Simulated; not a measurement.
Given:

LaN:
Space group Fm-3m (No. 225); a = b = c = 5.3051 Å, α = β = γ = 90.00°

```
atom  site  symmetry       x       y       z
----  ----  --------  ------  ------  ------
La      4a      m-3m  0.0000  0.0000  0.0000
N       4b      m-3m  0.5000  0.5000  0.5000
```
(The calculation used a cell of 2 atoms; values per cell refer to that cell.)

This is the r²SCAN-relaxed structure.

All from r²SCAN (plane waves, PAW), unless another level is named. Give the Debye temperature from the elastic constants.

406 K.

What about the elastic constants (relaxed ions, GPa)?

C11 = 223, C12 = 86.2, C44 = 74.4.

The start of the workflow was typed in or built on a structure type; the Crystallography Open Database files this formula in space group No. 225, but the cells were not matched. Whether it is the stable phase at ambient conditions was not checked. The r²SCAN relaxation kept the symmetry of its start; whether a distortion lowers the energy is not shown. Spin–orbit coupling is left out wherever it is not named.

Potentials: the earlier of the program's two PAW sets.
